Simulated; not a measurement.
A starting guess for Sr3Sn2O7:

```
CELL_PARAMETERS angstrom
     -2.02799     2.02799    10.59757
      2.02799    -2.02799    10.59757
      2.02799     2.02799   -10.59757
ATOMIC_POSITIONS crystal
  Sr 0.50000 0.50000 0.00000
  Sr 0.31520 0.31520 0.00000
  Sr 0.68480 0.68480 0.00000
  Sn 0.09780 0.09780 0.00000
  Sn 0.90220 0.90220 0.00000
  O  0.00000 0.00000 0.00000
  O  0.59580 0.09580 0.50000
  O  0.09580 0.59580 0.50000
  O  0.40420 0.90420 0.50000
  O  0.90420 0.40420 0.50000
  O  0.19360 0.19360 0.00000
  O  0.80640 0.80640 0.00000
```

**Question.** What pressure and largest force component does plane-wave PAW r²SCAN find here?

**Answer.** -1.9 GPa and 0.89 eV/Å.

**Question.** Cell and atoms are relaxed under the start's symmetry. What changes?

**Answer.** The volume shrinks by 2.2 % and the energy changes by -11 meV/atom; space group I4/mmm. Structure at the end of this relaxation, on an 8×8×8 k-mesh:
```
CELL_PARAMETERS angstrom
     -2.03109     2.03109    10.33540
      2.03109    -2.03109    10.33540
      2.03109     2.03109   -10.33540
ATOMIC_POSITIONS crystal
  Sr 0.50000 0.50000 0.00000
  Sr 0.31427 0.31427 0.00000
  Sr 0.68573 0.68573 0.00000
  Sn 0.09893 0.09893 0.00000
  Sn 0.90107 0.90107 0.00000
  O  0.00000 0.00000 0.00000
  O  0.59694 0.09694 0.50000
  O  0.09694 0.59694 0.50000
  O  0.40306 0.90306 0.50000
  O  0.90306 0.40306 0.50000
  O  0.19786 0.19786 0.00000
  O  0.80214 0.80214 0.00000
```

A made-up cell: these elements were put on the sites of a structure type; neither database checked (COD, Materials Project) lists it. COD files the formula under space group No. 63. Its standing as an ambient phase is unchecked. The r²SCAN relaxation kept the symmetry of its start; whether a distortion lowers the energy is not shown. Scalar-relativistic: spin–orbit coupling is off unless named, which matters more the heavier the elements.

Potentials: the earlier of the program's two PAW sets. The files were generated under PBE; for other functionals the program regenerates the frozen cores, and for LDA and PBEsol the local potential too.
